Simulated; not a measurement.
La$_{2}$CuO$_{4}$:
```
CELL_PARAMETERS angstrom
     -2.00830     2.00830     6.34250
      2.00830    -2.00830     6.34250
      2.00830     2.00830    -6.34250
ATOMIC_POSITIONS crystal
  La 0.64918 0.64918 0.00000
  La 0.35082 0.35082 0.00000
  Cu 0.00000 0.00000 0.00000
  O  0.00000 0.50000 0.50000
  O  0.50000 0.00000 0.50000
  O  0.75000 0.25000 0.50000
  O  0.25000 0.75000 0.50000
```

Relaxed with PBE. Special points in fractions of this cell's reciprocal vectors: Γ (0.000, 0.000, 0.000); X (0.000, 0.000, 0.500); P (0.250, 0.250, 0.250); N (0.000, 0.500, 0.000); M (0.500, 0.500, -0.500); S (0.275, 0.725, -0.275); S0 (-0.275, 0.275, 0.275); R (-0.050, 0.050, 0.500); G (0.500, 0.500, -0.050).

Task: List the band energies nearest the Fermi level at these points for PBE in a plane-wave PAW code.

Result: In eV from the Fermi level; about four levels below and three above (degenerate sets whole), none deeper than 8.9 eV; points with the same levels are listed once.

| k | below | above |
|---|---|---|
| Γ | -1.37 -1.37 -0.64 -0.64 | 2.37 4.50 4.76 |
| X | -0.69 -0.68 -0.65 -0.62 | 1.92 2.64 4.40 |
| P | -0.71 -0.67 -0.67 -0.62 | 1.92 2.64 4.40 |
| N | -0.98 -0.63 -0.62 -0.48 | 4.06 4.46 4.59 |
| M | -0.93 -0.93 -0.82 -0.82 | 3.10 4.65 4.77 |
| S | -1.13 -0.64 -0.63 -0.45 | 4.17 4.35 4.64 |
| R | -0.71 -0.70 -0.68 -0.63 | 1.83 2.72 4.37 |

Space group I4/mmm. The workflow started from a Materials Project entry (that database holds measured and hypothetical structures alike); the Crystallography Open Database copy checked does not list it. COD files the formula under space group No. 64, 69. Whether it is the stable phase at ambient conditions was not checked. The PBE relaxation kept the symmetry of its start; whether a distortion lowers the energy is not shown. No spin polarisation was allowed. No Hubbard U is applied. Without spin polarisation and U, an open-shell compound can come out a false metal. Spin–orbit coupling is left out wherever it is not named.

Potentials: the later of the program's two PAW sets.
